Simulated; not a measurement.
Values for one crystal, relaxed and computed with an electronic-structure code at the HSE06 level (PAW); other levels are named.

| Item | Result |
|---|---|
| Volume per atom | 29.37 Å³ |
| Band gap | 0.78 eV (direct) |
| Conduction-band minimum | at L (4 equivalent valleys) |
| Bulk modulus (Birch–Murnaghan fit) | 50.8 GPa |
| Valence-band maximum | at L |
| Pressure derivative B′ | 4.4 |

Q: Pick the material that matches.
A) PbSe, rock salt
B) LiH, rock salt
C) TePb, rock salt
D) MgO, rock salt

A: A, PbSe, rock salt

Space group Fm-3m (rock salt). The HSE06 relaxation kept the symmetry of its start. That start came from a PBEsol relaxation of a hypothetical tenorite-type cell, which turned into rock salt; from that first cell to the final one the volume fell by 31 %. The hybrid was solved on a coarse mesh, the path and, where they were found, the r²SCAN edge points; its band edges are the extreme levels among these. Spin–orbit coupling is left out wherever it is not named.

Potentials: the later of the program's two PAW sets.
